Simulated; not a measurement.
Cr2C:
```
Cr2C
1.0
    3.07723     0.00000     0.00000
    0.00000     3.07723     0.00000
    0.00000     0.00000     5.62602
Cr C
4 2
Direct
  0.00000   0.00000   0.00000
  0.50000   0.50000   0.00000
  0.50000   0.00000   0.35570
  0.00000   0.50000   0.64430
  0.50000   0.00000   0.71705
  0.00000   0.50000   0.28295
```

Relaxed with PBEsol.

### Question
Decompose the optical modes at the zone centre into irreducible representations, and say which are infrared and Raman allowed.

### Answer
Point group 4/mmm: Γ_opt = 2A1g + 2A2u + B1g + 3Eg + 2Eu. Infrared: A2u, Eu. Raman: A1g, B1g, Eg.

### Question
Assign frequencies (DFPT, PBEsol in a plane-wave PAW code).

### Answer
Eu 180, Eg 237, B1g 330, Eg 345, A1g 348, Eu 365, A2u 372, Eg 439, A1g 553, A2u 577 cm⁻¹.

Subscripts of B labels follow the axes of the standard setting.

Space group P4/nmm. A made-up cell: these elements were put on the sites of a structure type; neither database checked (COD, Materials Project) lists it. Whether it is the stable phase at ambient conditions was not checked. The cell was relaxed with PBEsol under the symmetry of its start; of distortions, only those at the zone centre were tested. The workflow began spin-polarised and lost its moments. As this level gives no gap, phonon frequencies hold no LO–TO term and depend on the k-mesh and smearing (Fermi–Dirac, 0.1 eV here).

Potentials: the earlier of the program's two PAW sets. The files were generated under PBE; for other functionals the program regenerates the frozen cores, and for LDA and PBEsol the local potential too.
